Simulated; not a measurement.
CuPt:
```
CELL_PARAMETERS angstrom
      1.35082     0.77990     4.24113
     -1.35082     0.77990     4.24113
      0.00000    -1.55980     4.24113
ATOMIC_POSITIONS crystal
  Cu 0.00000 0.00000 0.00000
  Pt 0.50000 0.50000 0.50000
```

Relaxed with PBEsol. Special points in fractions of this cell's reciprocal vectors: Γ (0.000, 0.000, 0.000); T (0.500, 0.500, 0.500); H2 (0.811, 0.189, 0.500); H0 (0.500, -0.189, 0.189); L (0.500, 0.000, 0.000); S0 (0.345, -0.345, 0.000); S2 (0.655, 0.000, 0.345); F (0.500, 0.000, 0.500).

Problem. List the band energies nearest the Fermi level at these points for the unnamed program at the PBEsol level (PAW).

Solution. In eV from the Fermi level; about four levels below and three above (degenerate sets whole), none deeper than 8.9 eV; … stands for higher levels left out; points with the same levels are listed once.

```json
[
 {"k": "Γ", "below": "-1.77 -1.77 -0.35 -0.35 -0.28", "above": "5.88 …"},
 {"k": "T", "below": "-1.92 -1.92 -1.06 -1.06", "above": "12.39 …"},
 {"k": "H2", "below": "-1.93 -1.82 -1.20 -0.55", "above": "3.75 4.36 5.95"},
 {"k": "L", "below": "-2.68 -2.14 -1.96 -1.39", "above": "0.53 0.97 3.45"},
 {"k": "S0", "below": "-1.97 -1.73 -1.26 -0.63", "above": "3.86 4.13 5.69"},
 {"k": "F", "below": "-1.08 -0.77 -0.48 -0.16", "above": "0.56 1.76 5.30"}
]
```

Space group R-3m. The workflow started from a Materials Project entry (that database holds measured and hypothetical structures alike); the Crystallography Open Database copy checked does not list it. With Cu and Pt taken as one species the cell comes close to the higher symmetry Fm-3m (a face-centred cubic lattice slightly compressed along one threefold axis), so it may be an ordered model of a mixed-site phase. Whether it is the stable phase at ambient conditions was not checked. Symmetry was held in the PBEsol relaxation; of distortions, only those at the zone centre were tested. The run is not spin-polarised. Spin–orbit coupling is left out wherever it is not named.

Potentials: the later of the program's two PAW sets.
